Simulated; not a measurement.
# What a change of settings does to a run on AsAu$_{3}$

The structure comes from a relaxation in the same program, started in the D03 type, and has space group Fm-3m. Whether it is a known phase or the ground state wasn't checked.

First run: DFT, PBE, all-electron PAW with datasets made for the crystal, scalar-relativistic.

Command: `dft run input.yaml --threads 1 --pin off --max-ram 3072MiB --backend cpu --events-out ev --progress --plain --runs-dir out` The run took about 20 s on 1 thread of a shared machine.

```yaml
crystal:
  lattice:
    - [0.0, 3.3345399389, 3.3345399389]
    - [3.3345399389, 0.0, 3.3345399389]
    - [3.3345399389, 3.3345399389, 0.0]
  atoms:
    - { symbol: As, position: [0.0, 0.0, 0.0] }
    - { symbol: Au, position: [0.5, 0.5, 0.5] }
    - { symbol: Au, position: [0.25, 0.25, 0.25] }
    - { symbol: Au, position: [0.75, 0.75, 0.75] }
kpoints:
  mp_grid: { grid: [9, 9, 9] }
  band_path:
    path:
      - [0.0, 0.0, 0.0]
      - [0.5, 0.0, 0.5]
      - [0.625, 0.25, 0.625]
      - [0.375, 0.375, 0.75]
      - [0.0, 0.0, 0.0]
      - [0.5, 0.5, 0.5]
      - [0.5, 0.25, 0.75]
      - [0.5, 0.0, 0.5]
    npoints: 8
scf:
  occupations: { method: fermi_dirac, width: 0.03 }
hamiltonian:
  xc: pbe
  pseudopotentials: { kind: all_electron, datasets: crystal }
output:
  forces: true
  stress: true
  eigenvalues: true
  efg: { contact_densities: true }
```

Result: converged; pressure 0.01 GPa; no gap on the k mesh; 10 SCF iterations.

Spin–orbit coupling is left out, though it moves levels of the heavy atoms by tenths of an eV or more.

The input is then changed:

```diff
@@ -24,6 +24,7 @@
 scf:
   occupations: { method: fermi_dirac, width: 0.03 }
+  convergence: { dr2_threshold: 0.0001 }
 hamiltonian:
-  xc: pbe
+  xc: rpbe
   pseudopotentials: { kind: all_electron, datasets: crystal }
 output:
```

What does the second run give?

It converged; pressure 3.13 GPa; no gap on the k mesh; 7 SCF iterations.
